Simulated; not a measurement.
# How far is this Te5As from the hull?

Method: DFT PBE, scalar-relativistic, plane waves, PAW. All cells share a 420 eV cutoff and Γ-centred k meshes spaced at most about 0.3 Å⁻¹ (about 0.25 or finer for metals, 2π included). No spin polarisation.

Energies over the elements count from the elements' standard structures at the same level, with no fitted energy shifts.

All energies are static (0 K, no zero-point motion). Weakly bound directions are ill-defined at this level, which has no dispersion term (Te3As2 C2/m). These runs have no spin–orbit coupling, which can matter for Te. In Te5As P-6m2 an odd number of electrons in the primitive cell allows no gap without spin; a larger cell or a magnetic state could open one. The reference forms of As and Te are held partly by dispersion forces, which this level lacks.

The competitors are the elements and 3 reference phases of this chemical system (from databases or known types: Te3As2, TeAs, TeAs2), relaxed at the same level; other known phases may be missing.

The candidate was reached from: CeMg5 type (P-6m2).

```
Te As
1.0
     3.98723    0.00000    0.00000
    -1.99362    3.45304    0.00000
     0.00000    0.00000   12.91955
Te As
5 1
Direct
  0.33333 0.66667 0.85368
  0.00000 0.00000 0.66914
  0.33333 0.66667 0.50000
  0.00000 0.00000 0.33086
  0.33333 0.66667 0.14632
  0.00000 0.00000 0.00000
```

Question: Into what would it decompose?

Answer: Its formation energy is 0.199 eV/atom. The lowest competing mixture at this composition is this:

```
 phase    space group   source  share of atoms  ΔE_f (eV/atom)
    Te              -  element          0.5833           0.000
Te3As2  C2/m (No. 12)      COD          0.4167          -0.016
```

The mixture lies at -0.007 eV/atom, and the candidate lies 0.21 eV/atom above it. The candidate matches no cell in the subsets of the Crystallography Open Database and the Materials Project at hand. The margin is far too high for a likely synthesis.
